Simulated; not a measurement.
Ba2NaOsO6:
```
CELL_PARAMETERS angstrom
      0.00000     4.13866     4.13866
      4.13866     0.00000     4.13866
      4.13866     4.13866     0.00000
ATOMIC_POSITIONS crystal
  Na 0.50000 0.50000 0.50000
  Ba 0.25000 0.25000 0.25000
  Ba 0.75000 0.75000 0.75000
  Os 0.00000 0.00000 0.00000
  O  0.77285 0.22715 0.77285
  O  0.22715 0.77285 0.22715
  O  0.77285 0.22715 0.22715
  O  0.22715 0.77285 0.77285
  O  0.77285 0.77285 0.22715
  O  0.22715 0.22715 0.77285
```
The run is spin-polarised; directions of the spins, atom by atom: 0 0 0 ↑ 0 0 0 0 0 0.

Relaxed with r²SCAN. Special points in fractions of this cell's reciprocal vectors: Γ (0.000, 0.000, 0.000); X (0.500, 0.000, 0.500); U (0.625, 0.250, 0.625); K (0.375, 0.375, 0.750); L (0.500, 0.500, 0.500); W (0.500, 0.250, 0.750).

Task: List the band energies nearest the Fermi level at these points for DFT-r²SCAN with PAW potentials.

Result: In eV from the Fermi level; about four levels below and three above (degenerate sets whole), none deeper than 8.9 eV; points with the same levels are listed once.

```tsv
k	below	above
Γ ↑	-2.16 -2.16 -2.16 -1.77 -1.77 -1.77	0.06 0.06 0.06
X ↑	-2.46 -2.46 -1.81 -0.59	0.38 0.38 4.43
U ↑	-2.38 -2.38 -1.94 -0.31	0.22 0.30 4.77
L ↑	-2.21 -2.21 -2.05 -0.10	0.13 0.13 5.38 5.38
W ↑	-2.09 -2.09 -0.07 -0.07	0.37 4.85 5.68
Γ ↓	-2.10 -2.10 -2.10 -1.66 -1.66 -1.66	0.64 0.64 0.64
X ↓	-2.41 -2.41 -2.40 -2.40 -1.70	0.05 1.01 1.01
U ↓	-2.37 -2.27 -2.27 -1.83	0.31 0.85 0.93
L ↓	-2.26 -2.26 -2.09 -2.09 -1.94	0.54 0.74 0.74
W ↓	-2.48 -2.43 -1.98 -1.98	0.55 0.55 1.00
```

Space group Fm-3m. The first step of the workflow began from a Materials Project structure, measured or hypothetical; the Crystallography Open Database copy checked does not list it. Whether it is the stable phase at ambient conditions was not checked. Symmetry was held in the r²SCAN relaxation; whether a distortion lowers the energy is not shown. Spin order of the final state: ferromagnetic, chosen from 3 collinear starts compared on coarse meshes (ties went to the first, and starts can fall back to one state), not a proven ground state. Other orbital occupations within this spin state were not tried. No Hubbard U is applied. Scalar-relativistic: spin–orbit coupling is off unless named, which matters more the heavier the elements.

Potentials: the earlier of the program's two PAW sets. The files were generated under PBE; for other functionals the program regenerates the frozen cores, and for LDA and PBEsol the local potential too.
